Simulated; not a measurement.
Formation energies at 0 K from DFT-PBEsol with PAW potentials, against the elements in the same set-up, with no fitted corrections:

```
phase                                       ΔH_f (eV/atom)
------------------------------------------  --------------
SiNi3, Cu3Au type                                   -0.529
SiNi2, Pnma (Si on 4c, Ni on 4c, Ni on 4c)          -0.625
Si2Ni, P6/mmm (Ni on 1a, Si on 2d)                   0.176
```

Is SiNi, Pnma (Si on 4c, Ni on 4c) stable against these phases and the elements? Estimate its formation energy too.

Its ΔH_f is -0.592 eV/atom. The lowest competing mixture is 0.75 SiNi2 + 0.25 Si (fractions of atoms) at -0.469 eV/atom, so it lies 123 meV/atom below it and is stable within this set. The full set behind this holds at least three quarters of the ordered compounds of these elements in the selection from the Crystallography Open Database that was checked; others could change the result.

Constructed cells (a structure type filled with these elements, in neither database checked): Si2Ni, P6/mmm (Ni on 1a, Si on 2d). Not the usual ambient phase: Si2Ni, P6/mmm (Ni on 1a, Si on 2d). Began spin-polarised and lost the moments: Si2Ni, P6/mmm (Ni on 1a, Si on 2d). Unstable at this level: Si2Ni, P6/mmm (Ni on 1a, Si on 2d). All cells were relaxed under the symmetry of their starts (and spin orders); stability against distortions was not tested throughout. Rows with no word on spin ran without spin polarisation.

Potentials: the later of the program's two PAW sets.

Formation energies count from the lowest solids of the elements computed at the same level, not from gases.
